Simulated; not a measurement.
PbI2:
```cif
data_I10Pb5
_chemical_formula_sum 'Pb5 I10'
_space_group_name_H-M_alt 'P 1'
_space_group_IT_number 1
_cell_length_a 4.46727
_cell_length_b 4.46727
_cell_length_c 34.00055
_cell_angle_alpha 90.000
_cell_angle_beta 90.000
_cell_angle_gamma 120.000
loop_
_space_group_symop_operation_xyz
  'x, y, z'
loop_
_atom_site_label
_atom_site_type_symbol
_atom_site_fract_x
_atom_site_fract_y
_atom_site_fract_z
_atom_site_occupancy
Pb1 Pb 0.00000 0.00000 0.85300 1
Pb2 Pb 0.33333 0.66667 0.45282 1
Pb3 Pb 0.33333 0.66667 0.65249 1
Pb4 Pb 0.33333 0.66667 0.25317 1
Pb5 Pb 0.33333 0.66667 0.05350 1
I1 I 0.66667 0.33333 0.10835 1
I2 I 0.66667 0.33333 0.70730 1
I3 I 0.00000 0.00000 0.19835 1
I4 I 0.33333 0.66667 0.79818 1
I5 I 0.66667 0.33333 0.50765 1
I6 I 0.00000 0.00000 0.99869 1
I7 I 0.66667 0.33333 0.30800 1
I8 I 0.66667 0.33333 0.90783 1
I9 I 0.00000 0.00000 0.39800 1
I10 I 0.00000 0.00000 0.59766 1
```

Relaxed with LDA. 

### Question
HSE06 on this cell (PAW) gives a gap of 2.76 eV. What does LDA give?

### Answer
1.91 eV.

Cost on shared cores: the LDA run (SCF on a 7×7×1 mesh, then bands and DOS) very roughly 26 core-minutes, the HSE06 run (SCF on 4×4×1, then a few points) roughly 23 core-minutes; the tasks are unlike.

Space group P3m1. The workflow started from a Materials Project entry (that database holds measured and hypothetical structures alike); the Crystallography Open Database files this formula in space group No. 156, but the cells were not matched. It is not the phase usual at ambient conditions (space group No. 164). The LDA relaxation kept the symmetry of its start; whether a distortion lowers the energy is not shown. A crystal of weakly bound layers computed without a dispersion correction: the cell and the soft elastic constants depend strongly on that. Spin–orbit coupling is left out wherever it is not named.

Potentials: the later of the program's two PAW sets.

The program is a plane-wave DFT code.
